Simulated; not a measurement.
Crystals of one structure type (zinc blende), relaxed and computed with LDA (plane waves, PAW).

```csv
crystal,a (Å),gap (eV),K_Hill (GPa),"highest Γ mode, no LO–TO term (cm⁻¹)",B₀ by P(V) fit (GPa),ΔH_f (eV/atom)
BP,4.491,1.14,176,821,176,-0.45
AlP,5.434,1.42,90.0,440,89.9,-0.60
InP,5.826,0.58,71.3,304,71.2,-0.21
InAs,6.026,none,60.0,215,60.0,-0.21
InSb,6.450,none,46.4,178,46.4,-0.09
```

All cells were relaxed under the symmetry of their starts (and spin orders); stability against distortions was not tested throughout. Scalar-relativistic: spin–orbit coupling is off unless named, which matters more the heavier the elements.

Potentials: the earlier of the program's two PAW sets. The files were generated under PBE; for other functionals the program regenerates the frozen cores, and for LDA and PBEsol the local potential too.

Formation energies count from the lowest solids of the elements computed at the same level, not from gases.
